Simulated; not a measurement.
Nd, first-principles data

Nd:
```
CELL_PARAMETERS angstrom
      3.54453     0.00000     0.00000
     -1.77226     3.06965     0.00000
      0.00000     0.00000    11.29166
ATOMIC_POSITIONS crystal
  Nd 0.00000 0.00000 0.00000
  Nd 0.00000 0.00000 0.50000
  Nd 0.33333 0.66667 0.25000
  Nd 0.66667 0.33333 0.75000
```
Starting moments (μB, in the order of the atoms Nd Nd Nd Nd): 4.1 4.1 3.9 3.9.

Space group P6_3/mmc (No. 194), dhcp (α-La type); conventional cell a = 3.545 Å, b = 3.545 Å, c = 11.292 Å, α = 90.00°, β = 90.00°, γ = 120.00°.

Method: plane-wave PAW PBE+D3(BJ). Structure relaxed to zero pressure with the same functional. Other levels are named where they apply.

**Cell and energy**

```json
{
 "volume_per_atom": "30.71 Å³",
 "density": "7.80 g/cm³"
}
```

**Electronic structure**

```json
{
  "electronic_character": "metallic (no gap)",
  "Density of states at the Fermi level": "2.9 states/eV per atom (mean over ±0.08 eV)"
}
```

**Magnetism**

```json
{
  "magnetic_order": "ferromagnetic",
  "net_moment": "4.01 μB per atom"
}
```

The PBE+D3(BJ) relaxation kept the symmetry of its start. The final state is ferromagnetic, the only order run, not a proven ground state. Caveat: open 4f shells can settle in a state that is not the lowest. No Hubbard U is applied. The pairwise dispersion correction was not fitted to metals. Axis ratios of metals converge slowly with the k-mesh, so a and c are less sure than the volume. Spin–orbit coupling is left out wherever it is not named.

Potentials: the later of the program's two PAW sets.
